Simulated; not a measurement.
Starting cell, BaF2 (space group P6_3/mmc):

```xyz
12
Lattice="8.6216 0.0000 0.0000 -2.1554 3.7333 0.0000 0.0000 0.0000 5.7899" Properties=species:S:1:pos:R:3 pbc="T T T"
Ba     0.0000     2.4888     1.4475
Ba     4.3108     2.4888     1.4475
Ba     2.1554     1.2444     4.3424
Ba     6.4662     1.2444     4.3424
F      0.0000     0.0000     2.8949
F      2.1554     3.7333     2.8949
F      0.0000     0.0000     0.0000
F      2.1554     3.7333     0.0000
F      2.1554     1.2444     1.4475
F      6.4662     1.2444     1.4475
F      0.0000     2.4888     4.3424
F      4.3108     2.4888     4.3424
```

A phonon eigenvector at M = (0.5, 0.0, 0.0) is frozen into this cell: atom i moves by Q times the vector below, so Q is the largest atomic displacement, in Å. The cell is held. (q is in reciprocal vectors of the primitive cell; the cell shown is doubled to hold the pattern.)

| atom | x | y | z |
|---|---|---|---|
| Ba1 | 0.000 | 0.000 | -0.032 |
| Ba2 | 0.000 | 0.000 | 0.032 |
| Ba3 | 0.000 | 0.000 | 0.032 |
| Ba4 | 0.000 | 0.000 | -0.032 |
| F5 | -0.692 | -0.399 | -0.159 |
| F6 | 0.692 | 0.399 | 0.159 |
| F7 | 0.692 | 0.399 | -0.159 |
| F8 | -0.692 | -0.399 | 0.159 |
| F9 | 0.000 | 0.000 | 1.000 |
| F10 | 0.000 | 0.000 | -1.000 |
| F11 | 0.000 | 0.000 | -1.000 |
| F12 | 0.000 | 0.000 | 1.000 |

Method: LDA (plane waves to 420 eV, PAW, scalar-relativistic). k mesh 9×9×6 (Γ-centred), Fermi-Dirac smearing 0.05 eV. Energies are smeared free energies. BaF2 was relaxed with its symmetry unable to fall. This structure of BaF2 comes from the Materials Project and wasn't matched to a measured cell, so whether it has been observed is unchecked; the measured ambient cells at hand have space group No. 225. The zero of ΔE is the undisplaced structure.

```
Q (Å)   ΔE (meV/cell)
------  -------------
-0.660            903
-0.550            182
-0.440           -109
-0.330       withheld
-0.220           -100
-0.110            -30
0.000               0
0.110             -30
0.220            -100
0.330        withheld
0.440            -109
0.550             182
0.660             903
```

**Question.** Fit an even polynomial form (powers 2, 4, 6) to the given rows and predict ΔE at Q = -0.330.

**Answer.** Least squares on the 11 given rows: ΔE = (-2553)·Q² + (10000)·Q⁴ + (1422)·Q⁶, in meV/cell with Q in Å; root-mean-square residual 0.3 meV/cell. At -0.330 the fit gives -158 meV/cell; the calculation gives -158 meV/cell, the same to the digits shown. The quadratic term alone would give -278 meV/cell: it is negative, as the undisplaced cell is unstable along this move.

(A displaced cell: forces are minus the slopes of the energy, force constants its curvatures, and phonons follow from these.)
